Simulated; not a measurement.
The relaxed structure here is a generated cell of Pt: the first start was made by a random draw of sites in a space group, and the end was not matched to a known phase here, so it may be hypothetical. Known forms of Pt include space group No. 225.

One stationary structure of Pt. Space group R3m (No. 160). Level of theory: PBE (plane waves to 420 eV, PAW, scalar-relativistic).

```cif
data_Pt4
_chemical_formula_sum 'Pt4'
_space_group_name_H-M_alt 'P 1'
_space_group_IT_number 1
_cell_length_a 5.24067
_cell_length_b 5.24067
_cell_length_c 5.24067
_cell_angle_alpha 117.016
_cell_angle_beta 117.016
_cell_angle_gamma 117.016
loop_
_space_group_symop_operation_xyz
  'x, y, z'
loop_
_atom_site_label
_atom_site_type_symbol
_atom_site_fract_x
_atom_site_fract_y
_atom_site_fract_z
_atom_site_occupancy
Pt1 Pt 0.88491 0.88491 0.40134 1
Pt2 Pt 0.40134 0.88491 0.88491 1
Pt3 Pt 0.88491 0.40134 0.88491 1
Pt4 Pt 0.30572 0.30572 0.30572 1
```

For Pt, the volume per atom is 15.83 Å³ and the band gap is zero (metallic). The density of states at the Fermi level is about 1.1 states/eV/atom (0.05 eV Fermi–Dirac broadening, 18×18×18 k-mesh), the shortest distances is Pt–Pt 2.74 Å and the k-mesh comes out as 18×18×18.

Band energies at high-symmetry points (eV from the Fermi level; labels of this space group; no spin-orbit coupling), from −5 eV up to 2.5 eV:

```csv
point,energies
Γ,-4.90 -4.90 -4.87 -3.50 -3.45 -3.45 -1.37 -1.37 -1.36 -1.14 -1.14 -0.81 -0.68 -0.68 0.16 0.21 0.21 0.92 0.92 1.13
L,-4.70 -4.57 -4.56 -4.19 -3.70 -3.51 -2.88 -2.72 -2.27 -2.00 -1.67 -0.85 -0.71 -0.59 0.66 0.72
T,-4.90 -4.89 -4.89 -1.31 -1.31 -1.31 -0.91 -0.91 -0.71 -0.32 -0.16 -0.16 0.71 0.83 0.83 1.02 1.02 1.14
P0,-4.86 -4.86 -4.70 -4.41 -4.41 -4.29 -3.19 -3.11 -3.11 -2.06 -2.06 -1.75 -0.63 -0.63 -0.27 -0.22 -0.22 2.24 2.24 2.24
P2,-4.86 -4.86 -4.70 -4.41 -4.41 -4.29 -3.19 -3.11 -3.11 -2.06 -2.06 -1.75 -0.63 -0.63 -0.27 -0.22 -0.22 2.24 2.24 2.24
F,-4.71 -4.32 -4.20 -4.12 -3.90 -3.58 -3.42 -3.15 -2.06 -1.78 -1.66 -1.63 -1.37 -1.12 -0.98 -0.65 -0.52 -0.43
```

No spin polarisation in the result.

The run could not lose the symmetry of its start, so the end can be a saddle point.
